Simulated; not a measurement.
Starting cell, AlOs (CsCl type):

```
CELL_PARAMETERS angstrom
      5.94593     0.00000     0.00000
      2.97296     2.97296     0.00000
      0.00000     0.00000     2.97296
ATOMIC_POSITIONS crystal
  Al 0.00000 0.00000 0.00000
  Al 0.50000 0.00000 0.00000
  Os 0.00000 0.50000 0.50000
  Os 0.50000 0.50000 0.50000
```

The atoms are displaced by Q × the pattern below (from a DFPT mode at M = (0.5, 0.5, 0.0), largest move 1; Q in Å), at fixed cell. (q is in reciprocal vectors of the primitive cell; the cell shown is doubled to hold the pattern.)

```tsv
atom	x	y	z
Os3	0.000	0.000	1.000
Os4	0.000	0.000	-1.000
```

Atoms not listed stay in place.

The numbers are results of LDA (plane waves to 420 eV, PAW, scalar-relativistic), not measurements. k mesh 16×16×16 (Γ-centred), Fermi-Dirac smearing 0.05 eV. The energy includes the smearing's −TS. With partly filled bands, energies and forces of such displacements shift with the k mesh and the smearing. AlOs is run without spin polarisation. AlOs was relaxed with its symmetry unable to fall. Spin-orbit coupling is left out, though Os is heavy. This structure of AlOs comes from the Materials Project and wasn't matched to a measured cell, so whether it has been observed is unchecked. The zero of ΔE is the undisplaced structure.

```csv
Q (Å),ΔE (meV/cell)
-0.280,1255
-0.187,630
-0.093,170
0.000,0
0.093,170
0.187,630
0.280,1255
```

Task: Which DFPT wavenumber at M = (0.5, 0.5, 0.0) belongs to this mode?
(A) 303 cm⁻¹
(B) 168 cm⁻¹
(C) 366 cm⁻¹
(D) 70 cm⁻¹

Result: B, 168 cm⁻¹. The curvature of the scan gives 169 cm⁻¹

(For displaced atoms, the force is minus the slope of the energy, and its curvature is a force constant, which sets phonon frequencies.)
